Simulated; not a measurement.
AlBO3: frozen normal mode

Method: DFT PBE, scalar-relativistic, plane waves, PAW. Settings: plane waves to 420 eV, k-mesh 6×6×6 (Γ-centred), Gaussian smearing 0.05 eV. No spin polarisation. Energies are free energies at this smearing, counted from the undisturbed cell; pressure is positive in compression.

Reference structure (relaxed at this level; it needn't be the usual structure):

```
Al B O
1.0
     2.25257    1.30052    4.64000
    -2.25257    1.30052    4.64000
     0.00000   -2.60104    4.64000
Al B O
2 2 6
Direct
  0.50000 0.50000 0.50000
  0.00000 0.00000 0.00000
  0.75000 0.75000 0.75000
  0.25000 0.25000 0.25000
  0.44231 0.05769 0.75000
  0.75000 0.44231 0.05769
  0.05769 0.75000 0.44231
  0.55769 0.94231 0.25000
  0.25000 0.55769 0.94231
  0.94231 0.25000 0.55769
```

A zone-centre mode of this cell is frozen in: each atom moves by x times its row below, so x is the largest displacement.
```
atom ux uy uz
 Al1   0.000   0.000   0.000
 Al2   0.000   0.000   0.000
  B3  -0.707  -0.707   0.000
  B4   0.707   0.707   0.000
  O5   0.263   0.033   0.013
  O6  -0.009   0.106  -0.017
  O7   0.190   0.305   0.005
  O8  -0.263  -0.033  -0.013
  O9   0.009  -0.106   0.017
 O10  -0.190  -0.305  -0.005
```

Question: Over the sampled range (-0.1200 to 0.1200), is the undisturbed cell the lowest point?

Answer: Yes, every other sampled point lies higher. The harmonic wavenumber of this mode is 1228 cm⁻¹ (no LO–TO term).

Question: Does the gap on the k-mesh survive along the scan?

Answer: It is 5.88 eV at the start and stays between 5.49 and 5.88 eV.

The scan:

```
  x (Å)  ΔE (meV/cell)
-0.1200         1366.4
-0.0900          727.7
-0.0600          307.8
-0.0300           73.6
 0.0000            0.0
 0.0300           68.4
 0.0600          265.4
 0.0900          582.0
 0.1050          783.4
 0.1200         1012.9
```

Cost: 10 runs of about 3.3 core-minutes in all, on Arm Neoverse V1 (shared hosts).